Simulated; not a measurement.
# LuSi$_{2}$Ru$_{2}$: vacancy hop by nudged elastic band

Run with:

```bash
dft run input.yaml --threads 4 --pin off --max-ram 8192MiB --backend cpu --events-out ev --progress --plain --runs-dir out
```

Input:

```yaml
crystal:
  lattice:
    - [0.0, 8.189498, 4.4e-07]
    - [8.189498, 0.0, 4.4e-07]
    - [2.04737475, 2.04737475, -4.66420778]
  atoms:
    - { symbol: Lu, position: [0.00220822, -0.00532788, 0.00282349] }
    - { symbol: Ru, position: [0.37454278, 0.12316263, 0.49938923] }
    - { symbol: Si, position: [0.14049185, 0.13499391, 0.44493729] }
    - { symbol: Si, position: [0.36626611, 0.36109316, 0.55081646] }
    - { symbol: Lu, position: [-0.00362205, 0.49985338, 0.00815283] }
    - { symbol: Ru, position: [0.3779767, 0.62228475, 0.50477995] }
    - { symbol: Ru, position: [0.12919773, 0.87533095, 0.49361112] }
    - { symbol: Si, position: [0.1393697, 0.64118168, 0.44117024] }
    - { symbol: Si, position: [0.36113629, 0.8594889, 0.55658984] }
    - { symbol: Lu, position: [0.50238152, -0.00238283, 0.00217132] }
    - { symbol: Ru, position: [0.87911194, 0.12654029, 0.49522868] }
    - { symbol: Ru, position: [0.62236681, 0.37694898, 0.50151653] }
    - { symbol: Si, position: [0.63913564, 0.13781159, 0.44509701] }
    - { symbol: Si, position: [0.86147917, 0.36056681, 0.55462619] }
    - { symbol: Lu, position: [0.50128833, 0.49978082, -0.00086785] }
    - { symbol: Ru, position: [0.88020727, 0.62693219, 0.48602225] }
    - { symbol: Ru, position: [0.62427636, 0.8765655, 0.49939338] }
    - { symbol: Si, position: [0.63977333, 0.64163728, 0.44231711] }
    - { symbol: Si, position: [0.86631411, 0.85953895, 0.55304214] }
kpoints:
  mp_grid: { grid: [2, 2, 3] }
magnetization:
  spin_polarized: false
scf:
  occupations: { method: gaussian, width: 0.1 }
hamiltonian:
  pseudopotentials: { kind: paw }
  xc: pbe
basis:
  ecutwfc: 420
neb:
  images: 3
  relax_end_points: true
  climbing: true
  f_tol: 0.05
  max_iterations: 40
  order_check: false
  final_atoms:
    - { symbol: Lu, position: [0.00220822, -0.00532788, 0.00282349] }
    - { symbol: Ru, position: [0.37454278, 0.12316263, 0.49938923] }
    - { symbol: Si, position: [0.14049185, 0.13499391, 0.44493729] }
    - { symbol: Si, position: [0.36626611, 0.36109316, 0.55081646] }
    - { symbol: Lu, position: [-0.00362205, 0.49985338, 0.00815283] }
    - { symbol: Ru, position: [0.3779767, 0.62228475, 0.50477995] }
    - { symbol: Ru, position: [0.12919773, 0.87533095, 0.49361112] }
    - { symbol: Si, position: [0.1393697, 0.64118168, 0.44117024] }
    - { symbol: Si, position: [0.36113629, 0.8594889, 0.55658984] }
    - { symbol: Lu, position: [0.50238152, -0.00238283, 0.00217132] }
    - { symbol: Ru, position: [1.12263296, 0.37104585, 0.50406792] }
    - { symbol: Ru, position: [0.62236681, 0.37694898, 0.50151653] }
    - { symbol: Si, position: [0.63913564, 0.13781159, 0.44509701] }
    - { symbol: Si, position: [0.86147917, 0.36056681, 0.55462619] }
    - { symbol: Lu, position: [0.50128833, 0.49978082, -0.00086785] }
    - { symbol: Ru, position: [0.88020727, 0.62693219, 0.48602225] }
    - { symbol: Ru, position: [0.62427636, 0.8765655, 0.49939338] }
    - { symbol: Si, position: [0.63977333, 0.64163728, 0.44231711] }
    - { symbol: Si, position: [0.86631411, 0.85953895, 0.55304214] }
```

Origin of the cell: a database entry, scaled a little.

The cell is 2×2×1 cells of LuSi2Ru2 with one Ru taken out; atom 11 (Ru) hops into the empty site, 2.85 Å away before the end points are relaxed. All atoms were shaken by about 0.02 Å first.

Output (shortened):

```
Warning: neb: disabling space-group detection — the band's intermediate images generally break the endpoint symmetry, so no spatial operation reduces the k-mesh or symmetrises the density, ex […]
Pseudopotentials: kind: paw
Pseudopotential: Lu, paw, valence charge 25, recommended cutoff 420 eV (normal), Lu.paw
Pseudopotential: Ru, paw, valence charge 16, recommended cutoff 420 eV (normal), Ru.paw
Pseudopotential: Si, paw, valence charge 4, recommended cutoff 420 eV (normal), Si.paw
Functional definition: PBE
  exchange = pbe_x(kappa = kappa, mu = beta*pi^2/3)
  correlation = pbe_c(beta = beta)
parallel-image band execution: 3 concurrent image workers
NEB image 0
Crystal: 19 atoms, lattice volume = 312.819 Å³
Basis set: ecut = 420 eV, 6165 PW (Γ), exchange–correlation on 120×120×80 points (8 copies of the dense FFT grid, shifted against one another)
[… 9 lines left out …]
Initial density: superposition of atomic densities (neutral atoms: chi_scale 0, normalization atom), corrected by the library's trained network
Functional: x = pbe(κ = 0.804, μ = 0.219515), c = pbe(β = 0.066725)
SCF iter   1: F=—  HF=-105149.005129 eV  Δρ=1.32e-2  dr2=6.69e-1  defer=9
SCF iter   2: F=—  HF=-105148.933482 eV  Δρ=6.59e-3  dr2=2.10e-1  defer=12
SCF iter   3: F=—  HF=-105148.902689 eV  Δρ=1.90e-3  dr2=1.20e-2  defer=12
[… 5 lines left out …]
SCF iter   9: F=—  HF=-105148.900639 eV  Δρ=2.06e-5  dr2=1.79e-6  defer=115
SCF iter  10: F=—  HF=-105148.900639 eV  Δρ=6.07e-6  dr2=1.56e-7  defer=115
SCF iter  11: F=-105148.900639 eV  HF=-105148.900639 eV  Δρ=2.39e-6  dr2=2.87e-8
NEB iter   1: max|band force component| = 1.247e1 eV/Å  barrier→ = 10.9855 eV  barrier← = 10.9855 eV  Δτ_max = 0.2000 Å  (64 SCF iters)
NEB iter   2: max|band force component| = 5.968e0 eV/Å  barrier→ = 5.1901 eV  barrier← = 5.1901 eV  Δτ_max = 0.1969 Å  (38 SCF iters)
NEB iter   3: max|band force component| = 2.652e0 eV/Å  barrier→ = 3.0687 eV  barrier← = 3.0687 eV  Δτ_max = 0.1402 Å  (33 SCF iters)
NEB iter   4: max|band force component| = 6.309e-1 eV/Å  barrier→ = 2.4050 eV  barrier← = 2.4050 eV  Δτ_max = 0.1138 Å  (31 SCF iters)
NEB iter   5: max|band force component| = 4.215e-1 eV/Å  barrier→ = 2.2567 eV  barrier← = 2.2567 eV  CI = image 2  Δτ_max = 0.0758 Å  (30 SCF iters)
NEB iter   6: max|band force component| = 2.076e-1 eV/Å  barrier→ = 2.2038 eV  barrier← = 2.2038 eV  CI = image 2  Δτ_max = 0.0908 Å  (27 SCF iters)
NEB iter   7: max|band force component| = 1.554e-1 eV/Å  barrier→ = 2.1619 eV  barrier← = 2.1619 eV  CI = image 2  Δτ_max = 0.0988 Å  (29 SCF iters)
NEB iter   8: max|band force component| = 1.145e-1 eV/Å  barrier→ = 2.1309 eV  barrier← = 2.1309 eV  CI = image 2  Δτ_max = 0.0445 Å  (31 SCF iters)
NEB iter   9: max|band force component| = 4.325e-2 eV/Å  barrier→ = 2.1252 eV  barrier← = 2.1252 eV  CI = image 2  Δτ_max = 0.0138 Å  (28 SCF iters)
NEB iter  10: max|band force component| = 4.363e-2 eV/Å  barrier→ = 2.1247 eV  barrier← = 2.1247 eV  CI = image 2  Δτ_max = 0.0000 Å  (9 SCF iters)
--- NEB band (5 images, 10 band iterations, 320 SCF iterations, 204 more in tests of the images' electronic states and relaxations of end points) ---
  forward barrier  = 2.124722 eV
  backward barrier = 2.124725 eV
  lagrangian_above_aufbau_ev (what the smearing adds, to first order; not taken off the barriers): saddle image -0.034623 eV, end points -0.027378 and -0.027409 eV
  climbing image's point = of an order that was not read
  energies are F+E_penalty+E_count in eV, relative to image 0
  image     s (Å)  Δ vs image 0  max|band force component| (eV/Å)
      0    0.0000      0.000000                                 —
      1    1.1221      1.176302                          4.363e-2
  *   2    2.2535      2.124722                          3.112e-2
      3    3.3830      1.173586                          4.326e-2
      4    4.5047     -0.000003                                 —
```

The converged band:

| image | path over all atoms (Å) | ΔF (eV) | Ru x | y | z (Å) |
| --- | --- | --- | --- | --- | --- |
| 0 | 0.00 | 0.000 | 2.04 | 8.19 | -2.29 |
| 1 | 1.12 | 1.176 | 2.38 | 8.58 | -2.38 |
| 2 | 2.25 | 2.125 | 3.07 | 9.22 | -2.33 |
| 3 | 3.38 | 1.174 | 3.75 | 9.86 | -2.28 |
| 4 | 4.50 | 0.000 | 4.09 | 10.26 | -2.37 |

Highest image (2), forces in eV/Å:

```xyz
19
Lattice="0.000 8.189 0.000 8.189 0.000 0.000 2.047 2.047 -4.664" Properties=species:S:1:pos:R:3:forces:R:3 pbc="T T T" image=2
Lu   -0.060    0.015   -0.093    0.003    0.003    0.006
Ru    1.992    4.142   -1.971    0.029    0.015   -0.031
Si    1.857    2.187   -0.612    0.010   -0.018   -0.002
Si    4.011    3.541   -2.997    0.003    0.000   -0.002
Lu    4.141    0.004    0.100   -0.004   -0.003   -0.005
Ru    6.165    4.103   -2.283   -0.014    0.021   -0.024
Ru    8.254    2.087   -2.194    0.010    0.008    0.022
Si    5.998    1.984   -1.309   -0.004   -0.009    0.001
Si    8.240    4.050   -3.481    0.005   -0.009   -0.001
Lu   -0.192    4.181    0.050   -0.001    0.007    0.004
Ru    3.066    9.224   -2.329    0.001    0.002    0.000
Ru    4.136    6.114   -2.686   -0.029   -0.015    0.031
Si    2.117    6.714   -1.660   -0.002   -0.003    0.003
Si    4.271    8.068   -4.045   -0.011    0.017    0.001
Lu    4.273    4.027   -0.043    0.000   -0.007   -0.004
Ru    6.064    8.169   -2.463   -0.010   -0.008   -0.023
Ru    8.153    6.153   -2.373    0.014   -0.021    0.024
Si    6.079    6.206   -1.176   -0.005    0.008    0.002
Si    8.320    8.272   -3.348    0.002    0.009   -0.002
```

Barrier of this path: 2.12 eV forwards, 2.12 eV backwards, after 10 band iterations.

Caveats: no moments, though an odd count or open d shells may carry them; no spin-orbit coupling, though heavy elements are present; the k mesh is coarse if the cell is a metal; a small cell with a neutral vacancy and no spin, whose shape can make like sites unlike; the cell is held at a rescaled volume, and strain moves barriers; the hop was drawn among near neighbours and need not be the easiest path; few images and a loose tolerance, and neither the top nor the ends were tested for their order.

Time: 25 min on 4 threads of Arm Neoverse N1, on a shared host, peak memory 2.4 GiB, from the program's own first density.
